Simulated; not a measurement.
An unnamed-code run. Input:

Unnamed-code input:
```yaml
crystal:
  lattice:
    - [3.9939391232, 0.0, 0.0]
    - [-1.9969695616, 3.4588527418, 0.0]
    - [0.0, 0.0, 6.585828849]
  atoms:
    - { symbol: Ga, position: [0.3333333333, 0.6666666667, 0.0000680173] }
    - { symbol: Ga, position: [0.6666666667, 0.3333333333, 0.5000680173] }
    - { symbol: As, position: [0.3333333333, 0.6666666667, 0.3739319827] }
    - { symbol: As, position: [0.6666666667, 0.3333333333, 0.8739319827] }
kpoints:
  mp_grid: { grid: [8, 8, 4] }
  band_path:
    path:
      - [[0.0, 0.0, 0.0], [0.5, 0.0, 0.0], [0.3333333333, 0.3333333333, 0.0], [0.0, 0.0, 0.0], [0.0, 0.0, 0.5], [0.5, 0.0, 0.5], [0.3333333333, 0.3333333333, 0.5], [0.0, 0.0, 0.5]]  # Γ-M-K-Γ-A-L-H-A
      - [[0.5, 0.0, 0.5], [0.5, 0.0, 0.0]]  # L-M
      - [[0.3333333333, 0.3333333333, 0.5], [0.3333333333, 0.3333333333, 0.0]]  # H-K
      - [VBM, CBM]
    npoints: 12
hamiltonian:
  xc: r2scan
  pseudopotentials: { kind: paw }
scf:
  n_extra_bands: 8
  convergence: { dr2_threshold: 0.0000000001 }
  occupations: { method: fixed }
checkpoint: { write: static.run }
output:
  forces: true
  stress: true
  eigenvalues: true
  cutoff_correction: 700 eV
  dos:
    e_range: [-15.0, 12.0]
    de: 0.05
    nscf_kmesh: { grid: [12, 12, 7] }
    projected: { site_lists: { cell: [As, Ga] } }
```

Output (shortened):

```
Pseudopotentials: kind: paw
Pseudopotential: Ga, paw, valence charge 13
Pseudopotential: As, paw, valence charge 15
Functional definition: r2SCAN
Crystal: 4 atoms, lattice volume = 90.980 Å³
Basis set: ecut = 500 eV, 2311 PW (Γ), exchange–correlation on 120×120×200 points (64 copies of the dense FFT grid, shifted against one another)
Bands: 36, of which v1, the nominal top of the filled ones, is band 28 counted from 1 (27 counted from 0)
Symmetry: 12 space group operations
Space group: P63mc (ITA 186), of the structure as read, at distance tolerance 4.5e-5 Å
k-points: 30 of 256 (time reversal used)
PAW frozen core: Ga, regenerated for the run's functional
PAW frozen core: As, regenerated for the run's functional
Initial wavefunctions: pseudopotential atomic-orbital guess
Eigensolver: davidson
Functional: x = r2scan, c = r2scan; τ floored in thin density (d = 2e-4 eV/Å³)
SCF iter   1: F=—  HF=-17311.447336 eV  |F-HF|=—  |Δ(HF+E_count)|=         —  Δρ=8.11e-3  dr2=2.23e-2  dr2_τ=8.72e-3  ethr=1.77e-3  ⟨swp⟩=4.4  Hψ=3575  notcnv=0  defer=149
all-band conjugate gradients solve this SCF's bands
preconditioner: auto → Resta (q_TF=auto, 2.516 Å⁻¹)
SCF iter   2: F=—  HF=-17311.465594 eV  |F-HF|=—  |Δ(HF+E_count)|=   1.83e-2  Δρ=2.06e-3  dr2=2.29e-3  dr2_τ=7.59e-5  ethr=3.98e-5  ⟨swp⟩=2.8  Hψ=2260  notcnv=0  defer=180
SCF iter   3: F=—  HF=-17311.465318 eV  |F-HF|=—  |Δ(HF+E_count)|=   2.77e-4  Δρ=1.80e-3  dr2=1.23e-3  dr2_τ=7.19e-6  ethr=4.08e-6  ⟨swp⟩=2.0  Hψ=1604  notcnv=0  defer=180
SCF iter   4: F=—  HF=-17311.465572 eV  |F-HF|=—  |Δ(HF+E_count)|=   2.55e-4  Δρ=2.87e-4  dr2=5.30e-5  dr2_τ=1.23e-6  ethr=2.20e-6  ⟨swp⟩=3.0  Hψ=1904  notcnv=0  defer=180
SCF iter   5: F=—  HF=-17311.465548 eV  |F-HF|=—  |Δ(HF+E_count)|=   2.40e-5  Δρ=9.28e-5  dr2=5.14e-6  dr2_τ=1.68e-7  ethr=9.47e-8  ⟨swp⟩=2.0  Hψ=1844  notcnv=0  defer=77
SCF iter   6: F=—  HF=-17311.465553 eV  |F-HF|=—  |Δ(HF+E_count)|=   4.86e-6  Δρ=3.27e-5  dr2=1.22e-6  dr2_τ=1.32e-8  ethr=9.17e-9  ⟨swp⟩=2.0  Hψ=1544  notcnv=0  defer=76
SCF iter   7: F=—  HF=-17311.465554 eV  |F-HF|=—  |Δ(HF+E_count)|=   9.02e-7  Δρ=9.46e-6  dr2=1.36e-7  dr2_τ=6.13e-10  ethr=2.17e-9  ⟨swp⟩=2.0  Hψ=1244  notcnv=0  defer=76
SCF iter   8: F=—  HF=-17311.465554 eV  |F-HF|=—  |Δ(HF+E_count)|=   6.22e-9  Δρ=8.06e-7  dr2=7.09e-10  dr2_τ=8.48e-12  ethr=2.43e-10  ⟨swp⟩=2.1  Hψ=1584  notcnv=0  defer=76
SCF iter  10: F=-17311.465554 eV  HF=-17311.465554 eV  |F-HF|=3.64e-12  |Δ(HF+E_count)|=  2.91e-11  Δρ=5.18e-8  dr2=2.69e-12  dr2_τ=2.50e-14  ethr=1.00e-12  ⟨swp⟩=4.0  Hψ=3116  notcnv=0
SCF 1 converged in 10 iterations: F = -17311.465554 eV  dr2 = 2.69e-12
NSCF: frozen V_eff on 28 k-points
NSCF: frozen V_eff on 28 k-points
NSCF: frozen V_eff on 28 k-points
NSCF: frozen V_eff on 10 k-points
NSCF: frozen V_eff on 3 k-points
NSCF: frozen V_eff on 11 k-points
NSCF: frozen V_eff on 5 k-points
NSCF: frozen V_eff on 3 k-points
NSCF: frozen V_eff on 3 k-points
NSCF: frozen V_eff on 3 k-points
NSCF: frozen V_eff on 124 k-points
NSCF: frozen V_eff on 76 k-points
SCF converged after 10 iterations
Free energy (F): -17311.465554 eV
Harris-Foulkes:  -17311.465554 eV  (|F-HF|=3.64e-12)
Internal energy: -17311.465554 eV  (E = F + TS)
E sigma→0 (E₀):  -17311.465554 eV
Estimated correction to a cutoff of 700 eV: -0.003471 eV
Fermi energy:    7.945263 eV
--- Per-component energies (eV) ---
  E_band       = -666.622598
  E_kinetic    = 436.901773
  E_local      = -7872.893393  (includes V_loc(G=0)·N_el)
  E_nonlocal   = -485.663813
  E_hartree    = 3969.625129
  E_xc         = -273.053588
  E_vxc        = -287.586940  (∫ρ·V_xc dr)
  E_paw        = -7704.223614  (= ΣΔE_a)
  E_vpaw       = -411.639555  (= ΣTr[D̂ρ^β])
  E_aug_tail   = -0.000083  (compensation charges beyond the density's cutoff)
  E_vtau       = 15.009217  (kinetic-family band-sum trace: ∫τ·v_τ [+ j·A + Jᵃ·Aᵃ] dr)
  E_ewald      = -5377.937010
  E_core_change = -4.220955  (= ΣΔE_core)
  E_smearing   =  0.000000  (= −TS)
  E_closure    = 0.000000  (closes the sum)
  Σ components = -17311.465554   (vs F -17311.465554, Δ=0.00e0)
  [band-id]    e_kinetic+e_local+e_nonlocal+2·e_hartree+e_vxc+e_vpaw+e_augmentation_tail+e_vtau = -666.622535   (vs E_band -666.622598, Δ=6.27e-5)
--- Forces (eV/Å), atoms counted from 1 ---
  atom   1  Ga     0.00000000     0.00000000    -0.00022438
  atom   2  Ga     0.00000000     0.00000000    -0.00022438
  atom   3  As     0.00000000     0.00000000     0.00022395
  atom   4  As     0.00000000     0.00000000     0.00022395
  max |Σ_I F_I| component: 8.69e-7 eV/Å
--- Stress (GPa, compression-positive) ---
       -0.001110       0.000000       0.000000
        0.000000      -0.001110       0.000000
        0.000000       0.000000       0.001289
  P = ⅓ Tr σ = -0.0003 GPa (-0.003 kbar)
  The stress holds the Pulay correction. Without it, at fixed plane waves, as pw.x and ABINIT print it: P = -0.0396 GPa
  The stress includes an estimate of the error left by incomplete SCF convergence (largest component  0.0000 GPa …
--- Band table (eV; the first three rows and the last of 30) ---
  k-point 0: bands = ["-27.9318", "-27.9315", "-27.9285", "-27.9285", "-27.9280", "-27.9280", "-27.9173", "-27.9173", "-27.9166", "-27.9166", "-7.4669", "-7.3806", "-7.3770", "-7.3770", "-7.3629", "-7.3629", "-7.2998", "-7.2998", "-7.2874", "-7.2874", "-5.3208", "-3.5053", "1.0574", "6.6525", "6.6525", "7.7545", "7.9453", "7.9453", "8.9120", "9.0276", "11.7345", "11.7345", "12.1207", "13.7217", "13.7217", "15.7861"]
  k-point 1: bands = ["-27.9317", "-27.9315", "-27.9285", "-27.9285", "-27.9281", "-27.9281", "-27.9172", "-27.9172", "-27.9167", "-27.9167", "-7.4555", "-7.3949", "-7.3753", "-7.3753", "-7.3653", "-7.3653", "-7.2977", "-7.2977", "-7.2889", "-7.2889", "-5.1324", "-3.9036", "1.8285", "5.8594", "6.8039", "6.8039", "7.7026", "7.7026", "9.2272", "10.1157", "11.9776", "11.9776", "12.2976", "13.3221", "13.3221", "16.2001"]
  k-point 2: bands = ["-27.9316", "-27.9316", "-27.9283", "-27.9283", "-27.9283", "-27.9283", "-27.9169", "-27.9169", "-27.9169", "-27.9169", "-7.4266", "-7.4266", "-7.3707", "-7.3707", "-7.3707", "-7.3707", "-7.2930", "-7.2930", "-7.2930", "-7.2930", "-4.6064", "-4.6064", "3.6223", "3.6223", "7.2108", "7.2108", "7.2108", "7.2108", "9.7739", "9.7739", "12.5833", "12.5833", "12.5833", "12.5833", "14.2361", "14.2361"]
  k-point 29: bands = ["-27.9309", "-27.9309", "-27.9281", "-27.9281", "-27.9278", "-27.9278", "-27.9167", "-27.9167", "-27.9164", "-27.9164", "-7.4815", "-7.4815", "-7.3470", "-7.3470", "-7.3455", "-7.3455", "-7.2994", "-7.2994", "-7.2930", "-7.2930", "-2.9277", "-2.9277", "1.0747", "1.0747", "4.1614", "4.1614", "6.0857", "6.0857", "10.3328", "10.3328", "13.0865", "13.0865", "13.8786", "13.8786", "16.2650", "16.2650"]
  band table: 36 of 36 bands, residual norms ≤ 1.0e-3 eV
```

Cost: around 110 core-seconds (rough) on shared cores.

Space group P6_3mc (wurtzite). The first step of the workflow began from a Materials Project structure, measured or hypothetical; the Crystallography Open Database copy checked does not list it. It is not the phase usual at ambient conditions (space group No. 216). Symmetry was held in the r²SCAN relaxation; whether a distortion lowers the energy is not shown. Spin–orbit coupling is left out wherever it is not named.

Potentials: the later of the program's two PAW sets.

The unnamed code is a plane-wave DFT program.
